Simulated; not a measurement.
A short materials screen. The current through a thin insulator falls as exp(−2kd), with k the slowest decay constant of states in the gap.

The yardstick is sapphire. The Fermi level is put at mid-gap. Of the planes computed for each crystal, the one with the slowest decay is listed. Wanted: the thickness for 8 decades of attenuation, and how many decades a 2.0 nm film gains over the reference.

Levels of theory (unnamed code with an older set of its potentials): plane, in the cell as filed, gap, decay constant k, slowest state: r²SCAN, complex band structure, on cells taken as filed or relaxed beforehand.

Whether these are the forms stable at ambient conditions was not checked: SiO2 (P2₁3, cP24); Ta3N5 (Cmcm, oS32). No claim is made that these are known or stable phases: MgO (P6₃mc, hP4). Cells under pressure at the level used (negative: too large): sapphire −7 GPa, HfSiO4 2 GPa. Spin–orbit coupling is left out unless named; no shift is given for HfSiO4, ZnSe, Ta3N5 (Cmcm, oS32).

```tsv
crystal	plane, in the cell as filed	gap on the mesh (eV)	k at mid-gap (1/Å)	planes computed	slowest state
sapphire (α-Al2O3), reference	(100)	6.76	0.394	1	at Γ
MgO (P6₃mc, hP4)	(100)	4.15	0.340	1	at Γ
HfSiO4 (I4₁/amd)	(111)	6.08	0.452	1	at Γ
SiO2 (P2₁3, cP24)	(001)	6.43	0.547	1	at Γ
TiO2 (anatase)	(001)	2.56	0.408	1	off Γ
ZnSe (zinc blende)	(110)	1.87	0.119	1	at Γ
Ta3N5 (Cmcm, oS32)	(110)	1.61	0.174	2	off Γ
β-Si3N4	(111)	5.00	0.392	1	at Γ
```

Definitions used: decades per nm = 2k × 10 Å/ln 10 = 8.686 k; thickness = 8/(decades per nm); extra decades of a 2.0 nm film = 2.0 × (row − reference).

Question: From the table, find decades per nm, thickness and decades beyond the reference for TiO2.

Answer: 
decades per nm: 8.686 × 0.408 = 3.544; thickness: 8/3.544 = 2.26 nm; decades beyond the reference: 2.0 × (3.544 − 3.422) = 0.2.

Question: Which order results for decades per nm (highest first)?

Answer: The same steps for every row:

```csv
crystal,decades per nm,thickness (nm),decades beyond the reference
"sapphire (α-Al2O3), reference",3.422,2.34,0.0
"MgO (P6₃mc, hP4)",2.953,2.71,−0.9
HfSiO4 (I4₁/amd),3.926,2.04,1.0
"SiO2 (P2₁3, cP24)",4.751,1.68,2.7
TiO2 (anatase),3.544,2.26,0.2
ZnSe (zinc blende),1.034,7.74,−4.8
"Ta3N5 (Cmcm, oS32)",1.511,5.29,−3.8
β-Si3N4,3.405,2.35,0.0
```

By decades per nm (highest first): SiO2 (P2₁3, cP24) (4.751 ± 0.29), HfSiO4 (3.926 ± 0.24), TiO2 (3.544 ± 0.21) ≈ sapphire (3.422 ± 0.21) ≈ β-Si3N4 (3.405 ± 0.20), MgO (P6₃mc, hP4) (2.953 ± 0.18), Ta3N5 (Cmcm, oS32) (1.511 ± 0.091), ZnSe (1.034 ± 0.062). The ± follows from allowances picked for this note (decay constant k 6 %), carried to first order and added in quadrature; ≈ joins neighbours closer than their two ± added in quadrature. 2 of the 7 others clearly beat the reference on this figure.

Question: How does decay constant k vary with gap across these crystals?

Answer: Decay constant k rises with gap in these rows (rank correlation 0.71 over 8 rows). The usual reason: in a two-band picture k at mid-gap grows as the square root of gap times mass.

The gaps are the functional's own, as a rule smaller than measured ones, and k shrinks with them; planes not computed could decay more slowly; interface matching and symmetry filtering by the electrodes are not included. Where several phases of a formula are at hand, those over 0.1 eV/atom above the lowest were not drawn (by r²SCAN where it compared them, else by the largest value; a layered or molecular lowest phase counts only with a dispersion term); other phases could lie lower still. Crystals of Pb, Bi, Tl or Hg, those whose gap spin–orbit coupling moves by over 0.3 eV, and those of Te, I or Sb with no such test at hand were not drawn. The rows are a sample and no shortlist: familiar crystals first, some related and some not, whatever their agreement with measurement; tables with many equal figures were not kept. Limits of the draw: gap over 1 eV, no layered crystals, primitive or conventional cells alone; no unfamiliar magnets, and cubic perovskites only if shown or known to be stable. As a rule kept out of such tables: 4f compounds, open-shell compounds run without a Hubbard term, cells found unstable in the tests at hand, cells close to a higher symmetry, and runs set to a pressure or over 12 % in volume from the crystal's fullest run.
